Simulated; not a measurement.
Starting cell, Mg3Sb2 (A-La2O3 type, space group P-3m1):

```
CELL_PARAMETERS angstrom
      4.55082     0.00000     0.00000
     -2.27541     3.94112     0.00000
      0.00000     0.00000     7.18056
ATOMIC_POSITIONS crystal
  Sb 0.33333 0.66667 0.22416
  Sb 0.66667 0.33333 0.77584
  Mg 0.00000 0.00000 0.00000
  Mg 0.33333 0.66667 0.63261
  Mg 0.66667 0.33333 0.36739
```

In this cell atom 2 (Sb, nearest neighbour Mg at 2.822 Å; its periodic images, 4.6 Å or more away, move with it) is moved by s along Cartesian [111], unit vector (0.577, 0.577, 0.577); all other atoms and the cell stay fixed.

The numbers are results of PBEsol (plane waves to 420 eV, PAW, scalar-relativistic), not measurements. k mesh 10×10×6 (Γ-centred), Fermi-Dirac smearing 0.05 eV. E stands for the smeared free energy. Stress and pressure are positive under compression. Mg3Sb2 was relaxed with its symmetry unable to fall. Spin-orbit coupling is left out, though Sb is heavy. The zero of ΔE is the undisplaced structure.

### Question
What ΔE (meV/cell) and P (GPa) does the calculation give at s (Å) = -0.224, -0.056, 0.056, 0.168, 0.280?

### Answer
```csv
s (Å),ΔE (meV/cell),P (GPa)
-0.224,113.9,0.77
-0.056,6.9,0.12
0.056,6.7,-0.06
0.168,59.4,-0.03
0.280,162.3,0.22
```

(A displaced cell: forces are minus the slopes of the energy, force constants its curvatures, and phonons follow from these.)
